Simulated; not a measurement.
Given:

AlGa₃N₄:
```xyz
8
Lattice="3.1647 0.0000 0.0000 -1.5823 2.7407 0.0000 0.0000 0.0000 10.2833" Properties=species:S:1:pos:R:3 pbc="T T T"
Ga     1.5823     0.9136     0.0296
N      1.5823     0.9136     1.9839
Ga     0.0000     0.0000     2.6273
N      0.0000     0.0000     4.5823
Ga     1.5823     0.9136     5.2295
N      1.5823     0.9136     7.1891
Al     0.0000     0.0000     7.7626
N      0.0000     0.0000     9.6587
```

This is the PBEsol-relaxed structure. x, y and z are the axes in which the lattice vectors are written.

Question: All from PBEsol in a plane-wave PAW code, unless another level is named. Give the highest zone-centre frequency (without LO–TO term).

Answer: 756 cm^-1.

Question: And the Poisson's ratio?

Answer: 0.26.

Question: Next, the piezoelectric stress constants (proper, relaxed ions, C/m²)?

Answer: e15 = e24 = -0.31, e31 = e32 = -0.48, e33 = 0.93.

Space group P3m1. The start of the workflow was typed in or built on a structure type; neither database checked (COD, Materials Project) lists it. Whether it is the stable phase at ambient conditions was not checked. The cell was relaxed with PBEsol under the symmetry of its start; its stability against distortions is not shown here. Signs of piezoelectric constants follow the polarity of the cell as given.

Potentials: the earlier of the program's two PAW sets. The files were generated under PBE; for other functionals the program regenerates the frozen cores, and for LDA and PBEsol the local potential too.
